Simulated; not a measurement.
MoSeS in space group P-3m1 (No. 164; Mo on 2c, Se on 2d, S on 2d) at seven volumes, plane-wave PAW r²SCAN+D4, shape and atoms relaxed at each. One row is withheld.

```
V (Å³/atom)  P (GPa)  gap on the k-mesh (eV)
-----------  -------  ----------------------
17.884          5.09                    0.49
18.473          2.83                    0.64
19.063          1.18                    0.79
19.653          0.01                    0.92
20.242         -0.74                    1.05
20.832         -1.15                    1.17
21.421             ?                       ?
```

Problem. Fit the shown pressures and predict the withheld one.

Solution. Third-order Birch–Murnaghan: P = (3/2)B₀(x^(7/2) − x^(5/2))[1 + (3/4)(B′ − 4)(x − 1)] with x = (V₀/V)^(2/3). Least squares on the six rows gives V₀ = 19.669 Å³/atom, B₀ = 30.62 GPa, B′ = 13.10. At V = 21.421, x = 0.9447 and P = -1.37 GPa. The run itself gave -1.32 GPa.

Problem. Do the same for the gap.

Solution. A parabola in y = ln(V/V₀) gives E_g = 0.93 + (4.4)y + (-2)y² eV; at y = 0.0853 that is 1.28 eV. The run gave 1.24 eV: the gap widens less over the last step than the parabola has it. The k-mesh is 10×10×3 and misses the point K, where band edges of layered molybdenum dichalcogenides can lie, so the true gaps may be smaller. These rows do not tell whether the band edges move to other bands or points, whether the mesh causes the misfit, or whether the smooth curve merely needs a higher order.

The first step of the workflow began from a Materials Project structure, measured or hypothetical; the Crystallography Open Database copy checked does not list it. Whether it is the stable phase at ambient conditions was not checked. The r²SCAN+D4 relaxation kept the symmetry of its start; its stability against distortions is not shown here. No spin polarisation was allowed. Scalar-relativistic: spin–orbit coupling is off unless named, which matters more the heavier the elements.

Potentials: the later of the program's two PAW sets.
